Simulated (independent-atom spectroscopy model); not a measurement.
# Photoelectron survey of SnPt₃

Material: SnPt₃, density 18.265 g/cm³ (from a cell in the Crystallography Open Database). Simulated survey. Each area is atoms × Dirac-Hartree-Slater cross section × dipole angular factor (unpolarised light) × TPP-2M mean free path, with flat transmission and tabulated elemental binding energies, so there are no chemical shifts. The TPP-2M gap parameter is set to 0, which shortens the paths if the solid is an insulator. At this photon energy non-dipole terms are ignored and TPP-2M is extrapolated. Listed are full shells bound by more than 14 eV, with kinetic energy above 150 eV and area above 1 % of the strongest (a doublet is listed only if both partners pass the cuts on binding and kinetic energy, and then whole if its stronger partner passes 1 %); Auger lines and the 2s levels of N, O and F are left out, and shallow levels are bands in real solids.

Conditions: photon energy 5414.7 eV, 60° between source and analyser.

Peaks as binding energy (eV) (assignment, relative intensity): 51.7 (Pt 5p3/2, 4.8), 65.3 (Pt 5p1/2, 2.7), 71.2 (Pt 4f7/2, 4.1), 74.5 (Pt 4f5/2, 3.3), 83.6 (Sn 4p, 2.6), 101.7 (Pt 5s, 2.6), 137.1 (Sn 4s, 1.2), 314.6 (Pt 4d5/2, 25.5), 331.6 (Pt 4d3/2, 19.0), 484.9 (Sn 3d5/2, 3.4), 493.2 (Sn 3d3/2, 2.4), 519.4 (Pt 4p3/2, 27.0), 609.1 (Pt 4p1/2, 14.2), 714.6 (Sn 3p3/2, 8.7), 725.4 (Pt 4s, 11.5), 756.5 (Sn 3p1/2, 4.8), 884.7 (Sn 3s, 5.1), 2122.0 (Pt 3d5/2, 100.0), 2202.0 (Pt 3d3/2, 72.7), 2645.0 (Pt 3p3/2, 72.6), 3027.0 (Pt 3p1/2, 32.2), 3296.0 (Pt 3s, 20.8), 3929.0 (Sn 2p3/2, 24.8), 4156.0 (Sn 2p1/2, 12.2), 4465.0 (Sn 2s, 6.9).

Problem. How do the shares of the listed intensity compare with the atomic fractions?

Solution. Pt: 85.1 % of the intensity, 75.0 % of the atoms; Sn: 14.9 % of the intensity, 25.0 % of the atoms. Subshell cross sections and mean free paths differ from peak to peak.
